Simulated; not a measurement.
**Pb vacancy in YbPb, calculated**

Computed with a plane-wave PAW code (scalar-relativistic, PAW set soft_2): PBE, no spin polarisation, 420 eV cutoff, k-mesh 3×3×3.

The relaxed host crystal (no gap at this level of theory):

```
Yb Pb
1.0
     3.68044    0.00000    0.00000
     0.00000    3.68044    0.00000
     0.00000    0.00000    4.34727
Yb Pb
1 1
Direct
  0.00000 0.00000 0.00000
  0.50000 0.50000 0.50000
```

Supercell of 32 atoms, rows of the matrix [[-2,2,0],[2,2,0],[0,-2,-2]] times the cell vectors; Pb vacancy at (0.500, 0.500, 0.500) in fractions of the cell above. Atoms are relaxed at the host's cell, from a start shaken by 0.03 Å near the defect.

Distances from the empty Pb site (Å), by shell of the perfect crystal:

| shell | perfect crystal | relaxed, charge 0 |
| --- | --- | --- |
| 8 Yb | 3.39 | 3.38 |
| 4 Pb | 3.68 | 3.68 |

| charge | gap of the cell on the mesh (eV) |
| --- | --- |
| 0 | 0.00 |

Formation energy of the neutral defect: 1.11 eV, taking atoms from and to the elements' standard states (no corrections for gases), so it belongs to those chemical potentials alone.

Relaxed cell at charge 0:

```
YbPb V_Pb charge 0
1.0
    -7.3609    7.3609    0.0000
     7.3609    7.3609    0.0000
     0.0000   -7.3609   -8.6945
Yb Pb
16 15
Direct
  0.7502 0.2464 0.4936
  0.0020 0.5031 0.5023
  0.7494 0.2506 0.9972
  0.9970 0.4982 0.9971
  0.2450 0.2463 0.4934
  0.4976 0.4991 0.4936
  0.2538 0.2553 0.0058
  0.7543 0.7508 0.5024
  0.5017 0.4982 0.9971
  0.0020 0.9985 0.5023
  0.7494 0.7459 0.9972
  0.0014 0.0027 0.0061
  0.2497 0.7509 0.5024
  0.4977 0.9938 0.4937
  0.2538 0.7499 0.0058
  0.5064 0.0026 0.0059
  0.6253 0.3742 0.2497
  0.3757 0.1245 0.7497
  0.6178 0.3667 0.7340
  0.8757 0.1245 0.2498
  0.1261 0.3743 0.2498
  0.8757 0.1245 0.7498
  0.3757 0.6245 0.2498
  0.1257 0.3745 0.7496
  0.6253 0.8748 0.2497
  0.3757 0.6244 0.7497
  0.6258 0.8746 0.7498
  0.8757 0.6246 0.2497
  0.1261 0.8747 0.2498
  0.8757 0.6246 0.7498
  0.1335 0.8824 0.7655
```

Caveats: 4f shell without a U, which puts 4f levels too near the Fermi level; small supercell, so energies and levels can be off by tenths of an eV; one random start near the defect, so other minima are possible.

Wall times, where recorded: PBE cell relaxation (2 atoms), 12 s; PBE single point (32 atoms), 21 s; PBE relaxation (31 atoms), 9.9 min. They ran on 8 threads of Intel Xeon Platinum 8488C (Sapphire Rapids). Launch command: `dft run input.yaml --threads 8 --pin off --max-ram 14336MiB --backend cpu --events-out ev --progress --plain --runs-dir out`. Each time covers all that its run computed. The machines were shared, so the times are rough. The program was a development build.
